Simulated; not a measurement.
GeTe:
```xyz
2
Lattice="2.1133 1.2201 3.6461 -2.1133 1.2201 3.6461 0.0000 -2.4403 3.6461" Properties=species:S:1:pos:R:3 pbc="T T T"
Ge     0.0000     0.0000     0.0611
Te     0.0000     0.0000     5.1782
```

Relaxed with PBE. Special points in fractions of this cell's reciprocal vectors: Γ (0.000, 0.000, 0.000); T (0.500, 0.500, 0.500); H2 (0.759, 0.241, 0.500); H0 (0.500, -0.241, 0.241); L (0.500, 0.000, 0.000); S0 (0.371, -0.371, 0.000); S2 (0.629, 0.000, 0.371); F (0.500, 0.000, 0.500).

Question: List the band energies nearest the valence-band maximum at these points for PBE (plane waves, PAW).

Answer: In eV from the valence-band maximum; about four levels below and three above (degenerate sets whole), none deeper than 8.9 eV; points with the same levels are listed once.

```
k                     below           above
--  -----------------------  --------------
Γ   -4.96 -1.70 -1.58 -1.58  2.71 3.28 3.28
T   -8.46 -1.32 -1.32 -0.34  0.89 0.89 1.37
H2  -8.06 -4.53 -4.41 -0.63  1.31 5.23 5.25
L   -8.76 -1.76 -1.67 -0.21  0.56 0.79 1.16
S0  -8.12 -4.84 -2.91 -2.43  3.16 3.61 4.95
F   -7.41 -5.01 -3.31 -3.29  2.31 5.22 5.84
```

Space group R3m. Symmetry was held in the PBE relaxation. The structure is a rhombohedrally distorted rock salt, with three shorter and three longer Ge–Te bonds around each atom. No dispersion correction was used. Spin–orbit coupling is left out wherever it is not named.

Potentials: the later of the program's two PAW sets.
